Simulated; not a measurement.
Given:

CdSe:
```yaml
crystal:
  lattice:
    - [0.00000, 2.81381, 2.81381]
    - [2.81381, 0.00000, 2.81381]
    - [2.81381, 2.81381, 0.00000]
  atoms:
    - { symbol: Se, position: [0.00000, 0.00000, 0.00000] }
    - { symbol: Cd, position: [0.50000, 0.50000, 0.50000] }
```

This is the PBEsol-relaxed structure.

Q: All from DFT-PBEsol with PAW potentials, unless another level is named. Estimate the Hill bulk and shear moduli.

A: 71.1 and 31.5 GPa.

Q: What about the highest zone-centre frequency?

A: 100 cm^-1.

Space group Fm-3m (rock salt). This is a known high-pressure phase of the composition, computed here at zero pressure and temperature. The cell was relaxed with PBEsol under the symmetry of its start; of distortions, only those at the zone centre were tested. As this level gives no gap, shear constants depend on the k-mesh and smearing (Fermi–Dirac, 0.1 eV here). As this level gives no gap, phonon frequencies hold no LO–TO term and depend on the k-mesh and smearing (Fermi–Dirac, 0.1 eV here).

Potentials: the later of the program's two PAW sets.
